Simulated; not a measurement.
A starting guess for PtC:

```yaml
crystal:
  lattice:
    - [0.00000, 2.37500, 2.37500]
    - [2.37500, 0.00000, 2.37500]
    - [2.37500, 2.37500, 0.00000]
  atoms:
    - { symbol: Pt, position: [0.00000, 0.00000, 0.00000] }
    - { symbol: C, position: [0.25000, 0.25000, 0.25000] }
```

Question: What pressure does PBEsol in a plane-wave PAW code find here?

Answer: -11.5 GPa.

Question: Cell and atoms are relaxed under the start's symmetry. What changes?

Answer: The volume shrinks by 5.2 % and the energy changes by -26 meV/atom; space group F-43m. Structure at the end of this first relaxation, on a coarse k-mesh:
```yaml
crystal:
  lattice:
    - [0.00000, 2.33340, 2.33340]
    - [2.33340, 0.00000, 2.33340]
    - [2.33340, 2.33340, 0.00000]
  atoms:
    - { symbol: Pt, position: [0.00000, 0.00000, 0.00000] }
    - { symbol: C, position: [0.25000, 0.25000, 0.25000] }
```

The start of the workflow was typed in or built on a structure type; neither database checked (COD, Materials Project) lists it. Its standing as an ambient phase is unchecked. The cell was relaxed with PBEsol under the symmetry of its start; its stability against distortions is not shown here. The run is not spin-polarised. Its formation energy is positive at this level, so the cell may be metastable or incomplete. Spin–orbit coupling is left out wherever it is not named.

Potentials: the later of the program's two PAW sets.
